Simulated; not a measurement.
ZrS2 (CdI2 type), scan of one atom of the cell

ZrS$_{2}$ (CdI2 type)

```yaml
crystal:
  lattice:
    - [3.63482, 0.00000, 0.00000]
    - [-1.81741, 3.14785, 0.00000]
    - [0.00000, 0.00000, 5.71966]
  atoms:
    - { symbol: Zr, position: [0.00000, 0.00000, 0.00000] }
    - { symbol: S, position: [0.33333, 0.66667, 0.25534] }
    - { symbol: S, position: [0.66667, 0.33333, 0.74466] }
```

In each cell atom 3 (S, nearest neighbour Zr at 2.557 Å; its periodic images, 3.6 Å or more away, move with it) moves by s·(0.000, 0.000, 1.000) (along Cartesian z), the rest being held.

Method: PBE-D3(BJ) (plane waves to 420 eV, PAW, scalar-relativistic). k mesh 8×8×5 (Γ-centred), Fermi-Dirac smearing 0.05 eV. Energies are smeared free energies. Compression counts positive. As the smearing reaches across the gap at some points, energies and forces of such displacements shift with the k mesh and the smearing. F∥ is the force on the atom along that direction. ZrS2 is run without spin polarisation. ZrS2 was relaxed with its symmetry unable to fall. The zero of ΔE is the undisplaced structure.

```csv
s (Å),ΔE (meV/cell),P (GPa),F∥ (eV/Å)
-0.770,2178,-10.2,4.537
-0.616,1504,-10.0,4.178
-0.462,905,-8.9,3.554
-0.308,425,-6.9,2.622
-0.154,111,-3.9,1.415
0.000,0,0.0,0.002
0.154,118,4.8,-1.551
0.308,481,10.4,-3.162
0.462,1089,16.7,-4.717
0.616,1923,23.5,-6.068
0.770,2938,30.4,-7.022
```

Key numbers:

- Energy at s = 0.770 Å = 2938 meV/cell
- Force along the line at s = -0.770 Å = 4.54 eV/Å
- Symmetry of the curve = not even: the positive side lies higher at ±0.770 Å
- Shape of the curve = a single well with its minimum at or next to zero displacement
- Force constant k = d²E/ds² at s = 0 (finite differences) = 9.71 eV/Å²
- Harmonic estimate at the end of the scan = ½ks² = 2878 meV/cell against the computed 2938 meV/cell, so the well is close to harmonic there

(A displaced cell: forces are minus the slopes of the energy, force constants its curvatures, and phonons follow from these.)
